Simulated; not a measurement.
ZnNi (CsCl type, Pm-3m) at seven volumes, DFT-PBE with PAW potentials, scaled uniformly. One row is withheld.

```
V (Å³/atom)  P (GPa)
-----------  -------
10.995         17.44
11.357         10.57
11.720          4.82
12.082          0.00
12.445         -4.05
12.807         -7.44
13.170             ?
```

Problem. Fit the shown pressures and predict the withheld one.

Solution. P = (3/2)B₀(x^(7/2) − x^(5/2))[1 + (3/4)(B′ − 4)(x − 1)] with x = (V₀/V)^(2/3). Least squares on the six rows gives V₀ = 12.082 Å³/atom, B₀ = 147 GPa, B′ = 4.86. At V = 13.170, x = 0.9441 and P = -10.28 GPa. The run itself gave -10.27 GPa.

The workflow started from an entry of the Crystallography Open Database (COD), which files this formula under 3 space groups. Its standing as an ambient phase is unchecked. The cell was relaxed with PBE under the symmetry of its start; its stability against distortions is not shown here. The workflow began spin-polarised and lost its moments. The cell computed holds one magnetic atom, so no antiferromagnetic order was within reach.

Potentials: the later of the program's two PAW sets.
